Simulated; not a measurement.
Input:

PbSe (rock salt, space group No. 225), a = b = c = 6.2178 Å, α = β = γ = 90.00°; the cell used has 2 atoms.

This is the PBE-relaxed structure.

### Question
All from DFT-PBE with PAW potentials, unless another level is named. Predict the Bader charges.

### Answer
Pb +0.89, Se -0.89 e.

Space group Fm-3m (rock salt). The cell was relaxed with PBE under the symmetry of its start; of distortions, only those at the zone centre were tested. Spin–orbit coupling is left out wherever it is not named.

Potentials: the later of the program's two PAW sets.
